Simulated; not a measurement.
In LDA (plane waves, PAW), BaTiO3 in the orthorhombic phase (Amm2; Ba on 2a, Ti on 2b, O on 4e, O on 2a) relaxes to a = 3.923 Å, b = 5.588 Å, c = 5.598 Å. Ba has 12 nearest neighbours from 2.73 Å (cuboctahedral). Against the elements it lies at -3.33 eV/atom, with no fitted shifts.

The Kohn–Sham gap is 2.03 eV (indirect). Electrons at the band edge weigh 0.42, 0.69, 1.00 mₑ (principal values). The hole mass is 0.81, 1.4, 2.6 mₑ (principal values).

The bulk modulus is 149 GPa. Born charges are Ba +2.80, Ti +6.69, O -3.25 to -3.12 e. Without the LO–TO term the highest mode at Γ lies at 511 cm^-1.

This is a known low-temperature phase of the composition, computed here at zero pressure and temperature. Symmetry was held in the LDA relaxation. At this level the phase is dynamically unstable (imaginary phonons). No spin polarisation was allowed. The references are the lowest solids computed at this level, not always the standard phases (solids in place of the gases). Spin–orbit coupling is left out wherever it is not named.

Potentials: the later of the program's two PAW sets.
